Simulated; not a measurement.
Computed properties of VO2

VO₂:
```xyz
6
Lattice="4.5843 0.0000 0.0000 0.0000 4.5843 0.0000 0.0000 0.0000 2.8385" Properties=species:S:1:pos:R:3 pbc="T T T"
V      0.0000     0.0000     0.0000
V      2.2921     2.2921     1.4193
O      1.3754     1.3754     0.0000
O      3.2089     3.2089     0.0000
O      0.9167     3.6675     1.4193
O      3.6675     0.9167     1.4193
```
The run is spin-polarised; directions of the spins, atom by atom: ↓ ↓ 0 0 0 0.

Space group P4_2/mnm (No. 136), rutile; conventional cell a = b = 4.584 Å, c = 2.839 Å, α = β = γ = 90.00°.

Method: the unnamed program at the PBE level (PAW). Structure relaxed to zero pressure with the same functional. Other levels are named where they apply.

Cell and energy:

```json
{
 "volume_per_atom": "9.94 Å³",
 "density": "4.62 g/cm³",
 "Formation energy from the elements (no fitted shifts)": "-2.33 eV/atom"
}
```

Electronic structure:

```json
{
 "electronic_character": "metallic (no gap)",
 "Density of states at the Fermi level": "0.50 states/eV per atom (mean over ±0.08 eV)"
}
```

Magnetism:

```json
{
 "magnetic_order": "ferromagnetic",
 "net_moment": "0.33 μB per atom"
}
```

Mechanics:

```json
{
  "Bulk modulus (Birch–Murnaghan fit)": "221 GPa",
  "Pressure derivative B′": "5.5"
}
```

This is a known high-temperature phase of the composition, computed here at zero pressure and temperature. The cell was relaxed with PBE under the symmetry of its start; whether a distortion lowers the energy is not shown. Spin order of the final state: ferromagnetic, chosen from 5 collinear starts compared on coarse meshes (ties went to the first, and starts can fall back to one state), not a proven ground state. No Hubbard U is applied. The compound may be a true metal, but semilocal functionals without U, or a wrong spin order, can also close a gap. The references are the lowest solids computed at this level, not always the standard phases (solids in place of the gases).

Potentials: the earlier of the program's two PAW sets.
